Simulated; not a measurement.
Input:

Input:
```yaml
crystal:
  lattice:
    - [0.0, 2.3132329237, -5.8217697585]
    - [0.0, 2.3132329237, 5.8217697585]
    - [4.1703190013, 0.0, 0.0]
  atoms:
    - { symbol: La, position: [0.3599737075, 0.6400262925, 0.0] }
    - { symbol: La, position: [0.6437735996, 0.3562264004, 0.5] }
    - { symbol: Al, position: [0.0667780242, 0.9332219758, 0.0] }
    - { symbol: Ge, position: [0.9294746687, 0.0705253313, 0.5] }
kpoints:
  mp_grid: { grid: [10, 10, 10] }
  band_path:
    path:
      - [[0.0, 0.0, 0.0], [-0.5, 0.5, 0.0], [-0.2894701418, 0.7105298582, 0.0]]  # Γ-Y-C_0
      - [[0.2894701418, 0.2894701418, 0.0], [0.0, 0.0, 0.0], [0.0, 0.0, 0.5], [0.2894701418, 0.2894701418, 0.5]]  # Σ_0-Γ-Z-A_0
      - [[-0.2894701418, 0.7105298582, 0.5], [-0.5, 0.5, 0.5], [-0.5, 0.5, 0.0]]  # E_0-T-Y
      - [[0.0, 0.0, 0.0], [0.0, 0.5, 0.0], [0.0, 0.5, 0.5], [0.0, 0.0, 0.5], [-0.5, 0.5, 0.5]]  # Γ-S-R-Z-T
    npoints: 10
hamiltonian:
  xc: r2scan
  pseudopotentials: { kind: paw }
scf:
  n_extra_bands: 8
  convergence: { dr2_threshold: 0.0000000001 }
  occupations: { method: gaussian, width: 0.05 }
checkpoint: { write: metal.run }
output:
  forces: true
  stress: true
  eigenvalues: true
  cutoff_correction: 700 eV
  dos:
    e_range: [-15.0, 12.0]
    de: 0.05
    nscf_kmesh: { grid: [15, 15, 15] }
    projected: { site_lists: { cell: [Al, Ge, La] } }
```

Output (shortened):

```
La: projections on atomic orbitals take those of the free atom [Kr 4d10] 4f0 5s2 5p6 5d1 6s2, of charge +0.00 (hamiltonian.pseudopotentials.projection_atoms) …
Pseudopotential: La, paw, valence charge 11
Pseudopotential: Al, paw, valence charge 3
Pseudopotential: Ge, paw, valence charge 14
Functional definition: r2SCAN
Crystal: 4 atoms, lattice volume = 112.324 Å³
Basis set: ecut = 500 eV, 2875 PW (Γ), exchange–correlation on 192×192×128 points (64 copies of the dense FFT grid, shifted against one another)
Bands: 28, of which v1, the nominal top of the filled ones, is band 20 counted from 1 (19 counted from 0)
Symmetry: 4 space group operations
Space group: Amm2 (ITA 38), of the structure as read, at distance tolerance 4.8e-5 Å
k-points: 186 of 1000 (time reversal used)
SCF iter   1: F=—  HF=-17375.516987 eV  |F-HF|=—  |Δ(HF+E_count)|=         —  Δρ=8.18e-3  dr2=1.31e-1  dr2_τ=1.13e-2  ethr=1.77e-3  ⟨swp⟩=6.5  Hψ=24341  notcnv=0  defer=22
preconditioner: auto → Kerker (q_TF=auto, 2.287 Å⁻¹)
SCF iter   2: F=—  HF=-17375.614963 eV  |F-HF|=—  |Δ(HF+E_count)|=   9.80e-2  Δρ=4.74e-3  dr2=5.51e-2  dr2_τ=5.87e-4  ethr=3.35e-4  ⟨swp⟩=3.9  Hψ=12352  notcnv=0  defer=565
SCF iter   3: F=—  HF=-17375.607627 eV  |F-HF|=—  |Δ(HF+E_count)|=   7.34e-3  Δρ=1.85e-3  dr2=5.79e-3  dr2_τ=1.62e-4  ethr=1.41e-4  ⟨swp⟩=4.0  Hψ=10492  notcnv=0  defer=565
SCF iter   4: F=—  HF=-17375.607279 eV  |F-HF|=—  |Δ(HF+E_count)|=   3.48e-4  Δρ=7.33e-4  dr2=1.05e-3  dr2_τ=1.76e-5  ethr=1.49e-5  ⟨swp⟩=2.8  Hψ=9947  notcnv=0  defer=565
SCF iter   5: F=—  HF=-17375.607653 eV  |F-HF|=—  |Δ(HF+E_count)|=   3.74e-4  Δρ=3.98e-4  dr2=4.70e-4  dr2_τ=1.64e-6  ethr=2.68e-6  ⟨swp⟩=2.3  Hψ=8992  notcnv=0  defer=567
SCF iter   6: F=—  HF=-17375.607796 eV  |F-HF|=—  |Δ(HF+E_count)|=   1.43e-4  Δρ=1.33e-4  dr2=3.41e-5  dr2_τ=4.48e-7  ethr=1.20e-6  ⟨swp⟩=2.8  Hψ=8325  notcnv=0  defer=567
SCF iter   7: F=—  HF=-17375.607811 eV  |F-HF|=—  |Δ(HF+E_count)|=   1.53e-5  Δρ=5.14e-5  dr2=6.95e-6  dr2_τ=3.63e-8  ethr=8.75e-8  ⟨swp⟩=2.0  Hψ=7954  notcnv=0  defer=567
SCF iter   8: F=—  HF=-17375.607816 eV  |F-HF|=—  |Δ(HF+E_count)|=   4.70e-6  Δρ=1.52e-5  dr2=5.35e-7  dr2_τ=1.09e-8  ethr=1.78e-8  ⟨swp⟩=2.6  Hψ=8366  notcnv=0  defer=567
SCF iter  12: F=-17375.607816 eV  HF=-17375.607816 eV  |F-HF|=1.09e-11  |Δ(HF+E_count)|=  4.55e-10  Δρ=1.29e-7  dr2=3.40e-11  dr2_τ=2.88e-13  ethr=1.00e-12  ⟨swp⟩=14.3  Hψ=30502  notcnv=0
SCF 1 converged in 12 iterations: F = -17375.607816 eV  dr2 = 3.40e-11
NSCF: frozen V_eff on 114 k-points
NSCF: frozen V_eff on 512 k-points
SCF converged after 12 iterations
Free energy (F): -17375.607816 eV
Harris-Foulkes:  -17375.607816 eV  (|F-HF|=1.09e-11)
Internal energy: -17375.602050 eV  (E = F + TS)
E sigma→0 (E₀):  -17375.604933 eV
Entropy (-TS):   -0.005765 eV (-1.441 meV/atom)
Estimated correction to a cutoff of 700 eV: -0.005010 eV
Fermi energy:    10.085341 eV
--- Per-component energies (eV) ---
  E_band       = -232.569772
  E_kinetic    = 516.717920
  E_local      = -3425.267321  (includes V_loc(G=0)·N_el)
  E_nonlocal   = 616.143306
  E_hartree    = 1455.463813
  E_xc         = -369.722698
  E_vxc        = -418.729132  (∫ρ·V_xc dr)
  E_paw        = -13381.492790  (= ΣΔE_a)
  E_vpaw       = -453.466556  (= ΣTr[D̂ρ^β])
  E_aug_tail   = 0.000016  (compensation charges beyond the density's cutoff)
  E_vtau       = 21.104474  (kinetic-family band-sum trace: ∫τ·v_τ [+ j·A + Jᵃ·Aᵃ] dr)
  E_ewald      = -2786.435448
  E_core_change = -1.008849  (= ΣΔE_core)
  E_smearing   = -0.005765  (= −TS)
  E_closure    = 0.000000  (closes the sum)
  Σ components = -17375.607816   (vs F -17375.607816, Δ=0.00e0)
  [band-id]    e_kinetic+e_local+e_nonlocal+2·e_hartree+e_vxc+e_vpaw+e_augmentation_tail+e_vtau = -232.569668   (vs E_band -232.569772, Δ=1.04e-4)
--- Forces (eV/Å), atoms counted from 1 ---
  atom   1  La     0.00000000     0.00000000     0.00024468
  atom   2  La     0.00000000     0.00000000     0.00062862
  atom   3  Al     0.00000000     0.00000000    -0.00009742
  atom   4  Ge     0.00000000     0.00000000    -0.00077391
  max |Σ_I F_I| component: 1.97e-6 eV/Å
--- Stress (GPa, compression-positive) ---
       -0.000457       0.000000       0.000000
        0.000000      -0.002269       0.000000
        0.000000       0.000000       0.001743
  P = ⅓ Tr σ = -0.0003 GPa (-0.003 kbar)
--- Band table (eV; the first three rows and the last of 186) ---
  k-point 0: bands = ["-23.8697", "-23.7399", "-14.2871", "-14.2812", "-14.2653", "-14.2497", "-14.2483", "-7.4772", "-7.1737", "-7.0799", "-7.0072", "-6.8301", "-6.7824", "0.6249", "5.2852", "8.4382", "8.4876", "9.1075", "9.1427", "10.7913", "11.1056", …
  k-point 1: bands = ["-23.8657", "-23.7401", "-14.2872", "-14.2807", "-14.2657", "-14.2496", "-14.2483", "-7.4590", "-7.1660", "-7.1091", "-7.0053", "-6.8423", "-6.8254", "0.7142", "5.3434", "8.2499", "8.4337", "8.7073", "9.6082", "10.6946", "10.7447", …
  k-point 2: bands = ["-23.8545", "-23.7409", "-14.2875", "-14.2794", "-14.2668", "-14.2495", "-14.2484", "-7.4066", "-7.1824", "-7.1451", "-7.0010", "-6.9364", "-6.8795", "0.9648", "5.4399", "7.5311", "8.2991", "8.9002", "9.9592", "10.0743", "10.3208", …
  k-point 185: bands = ["-23.8204", "-23.7475", "-14.2885", "-14.2770", "-14.2695", "-14.2489", "-14.2483", "-7.5706", "-7.4917", "-7.0836", "-7.0003", "-6.8807", "-6.8599", "2.0576", "4.7497", "7.1450", "8.1197", "8.4217", "9.4649", "10.1211", "10.2673", …
```

Cost: about 10 core-minutes (a rough figure) on shared cores.

The workflow started from a Materials Project entry (that database holds measured and hypothetical structures alike); the Crystallography Open Database copy checked does not list it. With Al and Ge taken as one species the cell has the higher symmetry Cmcm, so it may be an ordered model of a mixed-site phase. Whether it is the stable phase at ambient conditions was not checked. The r²SCAN relaxation kept the symmetry of its start; its stability against distortions is not shown here. Spin–orbit coupling is left out wherever it is not named.

Potentials: the later of the program's two PAW sets.

The program is a plane-wave DFT code.
